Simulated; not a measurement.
Ga3Sb2As and its competing phases

Level of theory: DFT PBE, scalar-relativistic, plane waves, PAW. Settings: cutoff 420 eV, Γ-centred meshes spaced at most about 0.3 Å⁻¹, and about 0.25 Å⁻¹ or finer for metals (2π included), Gaussian smearing. No spin polarisation.

The zero of energy is the elements' standard structures at the same level; no fitted shifts are applied.

Temperature and zero-point effects are left out. The k mesh leaves some 4 meV/atom of noise in the energy of each metallic cell. These runs have no spin–orbit coupling, which can matter for Sb. The reference form of As is held partly by dispersion forces, which this level lacks.

The competitors are the elements and 8 reference phases of this chemical system (from databases or known types: Ga2SbAs, Ga3As, Ga3Sb, GaAs, GaSb, GaSb3, GaSbAs2, SbAs), relaxed at the same level; other known phases may be missing.

The candidate was reached from: Sb and As ordered on zinc blende sites.

```cif
data_structure
_symmetry_space_group_name_H-M 'P3m1'
_symmetry_Int_Tables_number 156
_cell_length_a 4.2906
_cell_length_b 4.2906
_cell_length_c 10.5021
_cell_angle_alpha 90.000
_cell_angle_beta 90.000
_cell_angle_gamma 120.000
_cell_volume 167.43
loop_
_atom_site_label
_atom_site_type_symbol
_atom_site_symmetry_multiplicity
_atom_site_Wyckoff_symbol
_atom_site_fract_x
_atom_site_fract_y
_atom_site_fract_z
_atom_site_occupancy
Ga1 Ga 1 a 0.00000 0.00000 0.98768 1
Ga2 Ga 1 c 0.66667 0.33333 0.33267 1
Ga3 Ga 1 b 0.33333 0.66667 0.67900 1
Sb1 Sb 1 c 0.66667 0.33333 0.07765 1
Sb2 Sb 1 b 0.33333 0.66667 0.42240 1
As1 As 1 a 0.00000 0.00000 0.75060 1
```

The lowest competing mixture at this composition:

```json
{"phase": "GaAs", "space group": "F-43m (No. 216)", "source": "COD", "share of atoms": "0.3333", "ΔE_f (eV/atom)": "-0.352"}
{"phase": "GaSb", "space group": "F-43m (No. 216)", "source": "COD", "share of atoms": "0.6667", "ΔE_f (eV/atom)": "-0.166"}
```

**Question.** What are the hull's energy here, the candidate's formation energy and its margin?

**Answer.** The hull lies at -0.228 eV/atom, the weighted sum of the last column. The candidate has -0.199 eV/atom, which is 29 meV/atom above it. The candidate matches no cell in the subsets of the Crystallography Open Database and the Materials Project at hand. Such a margin is small enough for a metastable phase. Checks: phonons real on a 2×2×1 q mesh, imaginary between its points (to 5i cm⁻¹, which can come from the interpolation).
